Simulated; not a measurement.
The pattern below was simulated from one relaxed polymorph of W. All values below come from PBE-D3(BJ) (plane waves to 420 eV, PAW, scalar-relativistic).

Simulated powder pattern, Cu Kα, λ = 1.54184 Å (kinematic, ideal powder, no thermal factors, no anomalous dispersion; the 22 strongest lines at most, above 1 %, up to 2θ = 90°):

| 2θ (°) | d (Å) | I/Imax (%) |
|---|---|---|
| 34.68 | 2.587 | 56 |
| 36.28 | 2.476 | 100 |
| 40.47 | 2.229 | 37 |
| 51.06 | 1.789 | 78 |
| 54.33 | 1.689 | 32 |
| 62.37 | 1.489 | 11 |
| 70.87 | 1.330 | 15 |
| 73.18 | 1.293 | 6.8 |
| 73.38 | 1.290 | 14 |
| 77.02 | 1.238 | 12 |
| 81.37 | 1.183 | 21 |
| 84.52 | 1.146 | 19 |
| 87.13 | 1.119 | 9.0 |
| 87.31 | 1.117 | 18 |
| 87.53 | 1.115 | 4.5 |

Task: Which polymorph is it?
(A) Cmmm (No. 65), oS2; a = 2.9777 Å, b = 4.4581 Å, c = 2.5866 Å, α = β = γ = 90.00°
(B) R-3m, hexagonal axes (No. 166), hR1; a = 2.9696 Å, b = 2.9696 Å, c = 6.3550 Å, α = 90.00°, β = 90.00°, γ = 120.00°
(C) Im-3m (No. 229), cI2, bcc (W type); a = b = c = 3.159 Å, α = β = γ = 90.00°

Result: A, Cmmm (No. 65), oS2; a = 2.9777 Å, b = 4.4581 Å, c = 2.5866 Å, α = β = γ = 90.00°. Strongest lines: 34.68° (001), 36.28° (110), 40.47° (020), 51.06° (111). It lies 1.18 eV/atom above Im-3m, cI2, bcc (W type), the lowest of the structures calculated here.

Each run could gain symmetry but not lose that of its start, so entries can be saddle points. From databases, or of a type measured for this composition: Im-3m, cI2, bcc (W type); the others are generated cells (placed on structure types, drawn at random, substituted or restacked) that were not matched to a known phase here.

No spin polarisation in the result.
